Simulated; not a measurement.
GaSb:
```xyz
4
Lattice="3.8713 0.0000 0.0000 -1.9356 3.3526 0.0000 0.0000 0.0000 7.1476" Properties=species:S:1:pos:R:3 pbc="T T T"
Ga     0.0000     0.0000     0.0000
Ga     0.0000     0.0000     3.5738
Sb     0.0000     2.2351     1.7869
Sb     1.9356     1.1175     5.3607
```

Relaxed with PBEsol.

Problem. Decompose the optical modes at the zone centre into irreducible representations, and say which are infrared and Raman allowed.

Solution. Point group 6/mmm: Γ_opt = A2u + B1g + B2u + E1u + E2g + E2u. Infrared: A2u, E1u. Raman: E2g.

Problem. Assign frequencies (DFPT, PBEsol (plane waves, PAW)).

Solution. E2g 80, E2u 97, B1g 104, E1u 126, A2u 126, B2u 132 cm⁻¹.

Subscripts of B labels follow the axes of the standard setting.

Space group P6_3/mmc (NiAs type). The start of the workflow was typed in or built on a structure type; neither database checked (COD, Materials Project) lists it. It is not the phase usual at ambient conditions (space group No. 216). The cell was relaxed with PBEsol under the symmetry of its start; of distortions, only those at the zone centre were tested. As this level gives no gap, phonon frequencies hold no LO–TO term and depend on the k-mesh and smearing (Fermi–Dirac, 0.1 eV here). Scalar-relativistic: spin–orbit coupling is off unless named, which matters more the heavier the elements.

Potentials: the earlier of the program's two PAW sets. The files were generated under PBE; for other functionals the program regenerates the frozen cores, and for LDA and PBEsol the local potential too.
